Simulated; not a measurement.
Question: NiGe in space group Pnma (No. 62; Ni on 4c, Ge on 4c) is relaxed with DFT-PBE with PAW potentials. What lattice parameters of the conventional cell result?

Answer: a = 5.378 Å, b = 3.497 Å, c = 5.840 Å.

Question: Give the free coordinates with the occupied sites.

Answer: In one choice of origin and axes:

```tsv
atom	site	symmetry	x	y	z
Ni	4c	.m.	0.0058	0.2500	0.8091
Ge	4c	.m.	0.1902	0.2500	0.4116
```

Question: Is it a metal or does it have a gap at this level?

Answer: No gap at this level.

The PBE relaxation kept the symmetry of its start. No spin polarisation was allowed. Scalar-relativistic: spin–orbit coupling is off unless named, which matters more the heavier the elements.

Potentials: the earlier of the program's two PAW sets.
